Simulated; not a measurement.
HfMo$_{2}$C$_{2}$O$_{2}$:
```yaml
crystal:
  lattice:
    - [2.99564, 0.00000, 0.00000]
    - [-1.49782, 2.59430, 0.00000]
    - [0.00000, 0.00000, 42.00000]
  atoms:
    - { symbol: O, position: [0.66667, 0.33333, 0.40817] }
    - { symbol: Mo, position: [0.33333, 0.66667, 0.43598] }
    - { symbol: C, position: [0.66667, 0.33333, 0.46631] }
    - { symbol: Hf, position: [0.00000, 0.00000, 0.50000] }
    - { symbol: C, position: [0.33333, 0.66667, 0.53369] }
    - { symbol: Mo, position: [0.66667, 0.33333, 0.56402] }
    - { symbol: O, position: [0.33333, 0.66667, 0.59183] }
```
Free-standing layer in the xy plane with vacuum along z and no interaction between images.

Relaxed with r²SCAN+D4. The unnamed program at the r²SCAN+D4 level (PAW) gives no gap.

What gap does HSE06 give on the same cell (PAW)?

It stays without a gap at the points solved. The hybrid was solved on a coarser mesh and at special points; its gap is the smallest among all of these. On such a mesh it can open a false gap in a semimetal.

```csv
k,v1 r²SCAN+D4,c1 r²SCAN+D4,v1 HSE06,c1 HSE06
Γ,0.00,0.00,0.00,0.00
M,-1.18,0.87,…,…
K,-1.36,0.46,…,…
```

Top valence (v1) and lowest conduction level (c1) in eV from each method's valence maximum (which need not be a listed point): supply the withheld HSE06 values.


- M, v1 HSE06: -1.59
- M, c1 HSE06: 0.98
- K, v1 HSE06: -1.71
- K, c1 HSE06: 0.50

Cost on shared cores: the r²SCAN+D4 run (SCF on a 24×24×1 mesh, then bands and DOS) very roughly 10 core-minutes, the HSE06 run (SCF on 9×9×1, then a few points) around 16 core-minutes (rough); the tasks are unlike.

Space group P-3m1 (ordered double-metal MXene-type). The layer was typed in or built on a layer type; whether it exists free-standing was not checked. Symmetry was held in the r²SCAN+D4 relaxation; whether a distortion lowers the energy is not shown. No spin polarisation was allowed. No Hubbard U is applied. With both functionals the top valence and lowest conduction levels touch at Γ. Spin–orbit coupling is left out in both runs; it can split such a touching and open a gap.

Potentials: the later of the program's two PAW sets.
